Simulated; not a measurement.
FeS2:
```xyz
12
Lattice="5.4028 0.0000 0.0000 0.0000 5.4028 0.0000 0.0000 0.0000 5.4028" Properties=species:S:1:pos:R:3 pbc="T T T"
Fe     0.0000     0.0000     0.0000
Fe     2.7014     0.0000     2.7014
Fe     2.7014     2.7014     0.0000
Fe     0.0000     2.7014     2.7014
S      2.0800     2.0800     2.0800
S      0.6214     3.3228     4.7814
S      4.7814     0.6214     3.3228
S      3.3228     4.7814     0.6214
S      3.3228     3.3228     3.3228
S      4.7814     2.0800     0.6214
S      0.6214     4.7814     2.0800
S      2.0800     0.6214     4.7814
```

Tensor components refer to the Cartesian frame of this cell.

Give the high-frequency dielectric tensor and the Born effective charge tensors of the independent atoms from DFPT, DFT-r²SCAN with PAW potentials.


ε∞:
```
15.1  0.00  0.00
0.00  15.1  0.00
0.00  0.00  15.1
```
Z* of atom 1 (Fe), rows: field, columns: displacement, in e:
```
-3.50  -0.38  -0.09
-0.09  -3.50  -0.38
-0.38  -0.09  -3.50
```
Z* of atom 5 (S), rows: field, columns: displacement, in e:
```
1.75  0.18  0.07
0.07  1.75  0.18
0.18  0.07  1.75
```

Static charges for comparison (Bader): Fe1 +0.80, S5 -0.40 e. Born charges measure polarisation by displacement and can exceed these by far.

Space group Pa-3. Symmetry was held in the r²SCAN relaxation; phonons on a q-mesh show no instability. The workflow began spin-polarised and lost its moments.

Potentials: the later of the program's two PAW sets.
